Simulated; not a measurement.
Starting cell, ZrN (rock salt):

```
ZrN
1.0
    0.00000     2.29761     2.29761
    2.29761     0.00000     2.29761
    2.29761     2.29761     0.00000
N Zr
1 1
Cartesian
  0.00000   0.00000   0.00000
  2.29761   2.29761   2.29761
```

Scan: atom 1 (N, nearest neighbour Zr at 2.298 Å; its periodic images, 3.2 Å or more away, move with it) is displaced towards the nearest neighbour, direction (-1.000, 0.000, 0.000) in Cartesian axes, by s. The other atoms stay.

These are PBE (plane waves to 420 eV, PAW, scalar-relativistic) values and carry that method's errors. k mesh 14×14×14 (Γ-centred), Fermi-Dirac smearing 0.05 eV. Energies are smeared free energies. Left out: 4 of 11 points, with atoms too close for the PAW data. With partly filled bands, energies and forces of such displacements shift with the k mesh and the smearing. The PAW data are the program's earlier set. ZrN is run without spin polarisation. ZrN was relaxed with its symmetry unable to fall. ΔE is measured from the undisplaced structure. The last digit holds for this mesh only.

```tsv
s (Å)	ΔE (meV/cell)
-0.414	956.3
-0.276	396.6
-0.138	96.5
0.000	0.0
0.138	96.5
0.276	396.6
0.414	956.3
```

### Question
What force constant k = d²E/ds² at s = 0 does the table give?

### Answer
10 eV/Å². It is the second difference of the nearest points, corrected with the next pair.

### Question
With k = 9.89 eV/Å² from the forces, is the well harmonic out to s = 0.414 Å?

### Answer
½ks² = 848 meV/cell against the computed 956 meV/cell, so the well is stiffer than harmonic there.

(A displaced cell: forces are minus the slopes of the energy, force constants its curvatures, and phonons follow from these.)
